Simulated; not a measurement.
A starting guess for SnC:

```
CELL_PARAMETERS angstrom
      0.00000     2.34197     2.34197
      2.34197     0.00000     2.34197
      2.34197     2.34197     0.00000
ATOMIC_POSITIONS crystal
  C  0.00000 0.00000 0.00000
  Sn 0.50000 0.50000 0.50000
```

Q: What pressure does PBE in a plane-wave PAW code find here?

A: 11.5 GPa.

Q: Cell and atoms are relaxed under the start's symmetry. What changes?

A: The volume grows by 7.8 % and the energy changes by -32 meV/atom; space group Fm-3m. Structure at the end of this first relaxation, on a coarse k-mesh:
```
CELL_PARAMETERS angstrom
      0.00000     2.40151     2.40151
      2.40151     0.00000     2.40151
      2.40151     2.40151     0.00000
ATOMIC_POSITIONS crystal
  C  0.00000 0.00000 0.00000
  Sn 0.50000 0.50000 0.50000
```

A made-up cell: these elements were put on the sites of a structure type; neither database checked (COD, Materials Project) lists it. Whether it is the stable phase at ambient conditions was not checked. The cell was relaxed with PBE under the symmetry of its start; whether a distortion lowers the energy is not shown. Scalar-relativistic: spin–orbit coupling is off unless named, which matters more the heavier the elements.

Potentials: the later of the program's two PAW sets.
